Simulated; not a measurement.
A plane-wave DFT run (scalar-relativistic PAW potentials unless the input names others): input and command.

```yaml
crystal:
  lattice:
    - [2.5763331626, 0.0, 0.0]
    - [-1.2881665812, 2.2311699674, 0.0]
    - [0.0, 0.0, 7.3960129696]
  atoms:
    - { symbol: Li, position: [0.0, 0.0, 0.5] }
    - { symbol: B, position: [0.33333333, 0.66666667, 0.7465605804] }
    - { symbol: B, position: [0.66666667, 0.33333333, 0.2534394196] }
    - { symbol: C, position: [0.33333333, 0.66666667, 0.2711439102] }
    - { symbol: C, position: [0.66666667, 0.33333333, 0.7288560898] }
basis:
  ecutwfc: 420
kpoints:
  mp_grid: { grid: [15, 14, 7] }
hamiltonian:
  xc: pbe
scf:
  occupations: { method: gaussian, width: 0.1 }
  max_iter: 60
output:
  forces: true
  eigenvalues: true
  stress: true
```

```bash
dft run input.yaml --threads 1 --pin off --max-ram 1331MiB --backend cpu --events-out ev --progress --plain --runs-dir out
```

Abridged log:
```
Basis set: ecut = 420 eV, 847 PW (Γ), exchange–correlation on 36×36×100 points (8 copies of the dense FFT grid, shifted against one another)
Bands: 14, of which v1, the nominal top of the filled ones, is band 9 counted from 1 (8 counted from 0)
Symmetry: 2 space group operations
k-points: 736 of 1470
SCF iter   1: F=—  HF=-1017.852464 eV  |F-HF|=—  |Δ(HF+E_count)|=         —  Δρ=6.27e-3  dr2=3.00e-2  ethr=1.77e-3  ⟨swp⟩=5.9  Hψ=61976  notcnv=0
SCF iter   2: F=—  HF=-1017.849256 eV  |F-HF|=—  |Δ(HF+E_count)|=   3.21e-3  Δρ=3.26e-3  dr2=1.41e-2  ethr=1.76e-4  ⟨swp⟩=2.4  Hψ=22160  notcnv=0  defer=820
SCF iter   3: F=—  HF=-1017.846616 eV  |F-HF|=—  |Δ(HF+E_count)|=   2.64e-3  Δρ=5.40e-4  dr2=1.65e-4  ethr=8.32e-5  ⟨swp⟩=2.1  Hψ=12379  notcnv=0  defer=820
SCF iter   4: F=—  HF=-1017.846632 eV  |F-HF|=—  |Δ(HF+E_count)|=   1.53e-5  Δρ=1.20e-4  dr2=3.87e-6  ethr=9.72e-7  ⟨swp⟩=2.2  Hψ=13721  notcnv=0  defer=820
SCF iter   5: F=—  HF=-1017.846608 eV  |F-HF|=—  |Δ(HF+E_count)|=   2.35e-5  Δρ=1.94e-5  dr2=8.08e-8  ethr=2.28e-8  ⟨swp⟩=2.2  Hψ=15105  notcnv=0  defer=655
SCF iter   6: F=-1017.846608 eV  HF=-1017.846608 eV  |F-HF|=5.05e-10  |Δ(HF+E_count)|=   1.27e-7  Δρ=1.86e-6  dr2=1.13e-9  ethr=4.75e-10  ⟨swp⟩=7.4  Hψ=52676  notcnv=0
SCF 1 converged in 6 iterations: F = -1017.846608 eV  dr2 = 1.13e-9
SCF converged after 6 iterations
Free energy (F): -1017.846608 eV
Harris-Foulkes:  -1017.846608 eV  (|F-HF|=5.05e-10)
Internal energy: -1017.841519 eV  (E = F + TS)
E sigma→0 (E₀):  -1017.844063 eV
Entropy (-TS):   -0.005089 eV (-1.018 meV/atom)
Fermi energy:    5.350836 eV
--- Forces (eV/Å), atoms counted from 1 ---
  atom   1  Li     0.00000000     0.00000000     0.00000000
  atom   2  B      0.01017191    -0.01734852    -0.55093164
  atom   3  B     -0.01017191     0.01734852     0.55093164
  atom   4  C      0.01505656    -0.01481496    -0.60458847
  atom   5  C     -0.01505656     0.01481496     0.60458847
--- Stress (GPa, compression-positive) ---
       40.326331       0.182124      -0.061276
        0.182124      40.658191      -0.057661
       -0.061277      -0.057663       0.322543
  P = ⅓ Tr σ = 27.1024 GPa (271.024 kbar)
```

Task: What should be changed?

Result: The fault is a mesh that breaks the symmetry (kpoints.mp_grid.grid: [15, 15, 6] → [15, 14, 7], the first being the value of the sound run). Setting it back cures it. The log, from which this was withheld above, says: «Warning: crystal.symmetry: narrowed to the stabiliser of the k-point mesh — unitary ops 12 → 2; excluded 10 operations that carry a point of the 15×14×7 mesh (shift [0, 0, 0]) off the mesh (the run samples exactly the mesh kpoints.mp_grid names, as under crystal.symmetry.detect: false, and its converged state has the mesh's symmetry, not the crystal's; ε∞ …» The run converged all the same, with an energy at zero smearing 1.01 meV/atom above the reference's, pressure 27.10 GPa, largest force 0.605 eV/Å, no gap on the mesh, so convergence alone doesn't show that an input is right. A reference run from the same start on usual settings converged with pressure 27.24 GPa, largest force 0.617 eV/Å, no gap on the mesh.

Time and hardware: of two timed runs behind this (inputs of 5 atoms), the shorter needed 11 s of wall time and the longer 43 s, on one thread (processor not recorded). For example: PBE single point, 11 s. The program was a development build.
